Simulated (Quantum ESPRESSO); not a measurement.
## KNaSO4 (P-3m1) under strain

```yaml
crystal:
  lattice:
    - [5.68383, 0.00000, 0.00000]
    - [-2.84191, 4.92234, 0.00000]
    - [0.00000, 0.00000, 7.25957]
  atoms:
    - { symbol: K, position: [0.33333, 0.66667, 0.66795] }
    - { symbol: K, position: [0.66667, 0.33333, 0.33205] }
    - { symbol: Na, position: [0.00000, 0.00000, 0.50000] }
    - { symbol: Na, position: [0.00000, 0.00000, 0.00000] }
    - { symbol: S, position: [0.33333, 0.66667, 0.21942] }
    - { symbol: S, position: [0.66667, 0.33333, 0.78058] }
    - { symbol: O, position: [0.81011, 0.62023, 0.70758] }
    - { symbol: O, position: [0.18988, 0.37977, 0.29242] }
    - { symbol: O, position: [0.37977, 0.18989, 0.70758] }
    - { symbol: O, position: [0.62023, 0.81012, 0.29242] }
    - { symbol: O, position: [0.81011, 0.18989, 0.70758] }
    - { symbol: O, position: [0.18988, 0.81012, 0.29242] }
    - { symbol: O, position: [0.66667, 0.33333, 0.98283] }
    - { symbol: O, position: [0.33333, 0.66667, 0.01717] }
```
The cell was made here from a computed Materials Project entry: atoms relaxed in the unchanged cell (PBE without dispersion, pw.x of a modified build of Quantum ESPRESSO, symmetry kept). The parent is KNaSO4 in P-3m1; whether this form has been observed was not checked. Stability against distortions was not tested.

The last row's change in full: strained by +2 % along the unique axis and by -1 % across it, atoms relaxed (PBE, pw.x of Quantum ESPRESSO); the other rows go along the same path.

Method: field gradients by PBE PAW (JTH datasets; density from pw.x of Quantum ESPRESSO, gradients reconstructed from it by a script), 30 Ha, k-mesh 5×5×3 through Γ. Values are those of the named site's first atom. Cores are frozen. Against all-electron runs on small test molecules, this scheme's |Vzz| missed by +10 % on K, −3 % on S, −2 to +6 % on O. Na had no test against all-electron runs.

Unchanged cell: Vzz K (a.u.) = -0.025, Vzz Na1 (a.u.) = -0.026, Vzz Na2 (a.u.) = -0.038, Vzz S (a.u.) = -0.195, Vzz O1 (a.u.) = 1.424.

Task: How do these values move along the path (axial strain (%): -2, +2)?

Result: 
| axial strain (%) | Vzz K (a.u.) | Vzz Na1 (a.u.) | Vzz Na2 (a.u.) | Vzz S (a.u.) | Vzz O1 (a.u.) |
|---|---|---|---|---|---|
| -2 | -0.112 | -0.010 | -0.032 | -0.206 | 1.432 |
| 0 | -0.025 | -0.026 | -0.038 | -0.195 | 1.424 |
| +2 | 0.060 | -0.043 | -0.042 | -0.185 | 1.416 |

As single numbers, gradients under 0.02 a.u. lie near what cutoff and mesh leave (some 0.003 a.u. in our sweeps); these rows share cutoff and mesh counts, so their differences are steadier.
